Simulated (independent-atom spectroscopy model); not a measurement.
Simulated ion backscattering from a thin film (Rutherford cross sections with L'Ecuyer screening, mean atomic weights, no energy loss or resonances); ideal resolution, and atoms about as light as the ion give no peak. Conditions: 2 MeV ⁴He ions, scattering angle 170°.

Question: Every element of the compound shows at least one peak. Which elements are present, and in what ratio?

| energy (keV) | relative intensity |
| --- | --- |
| 505 | 6.9 |
| 725 | 40.7 |
| 1330 | 84.9 |
| 1557 | 100.0 |

In this model the signal per atom, relative to the largest, is 0.0343 for the peak at 505, 0.0678 for the peak at 725, 0.425 for the peak at 1330, 1.00 for the peak at 1557.

Answer: K₂CuC₂O₆. Assignments: 505 C, 725 O, 1330 K, 1557 Cu. Intensity over signal per atom gives C 6.9/0.0343 ≈ 200, O 40.7/0.0678 ≈ 600, K 84.9/0.425 ≈ 200, Cu 100.0/1.00 ≈ 100, in the ratio 2 : 6 : 2 : 1.
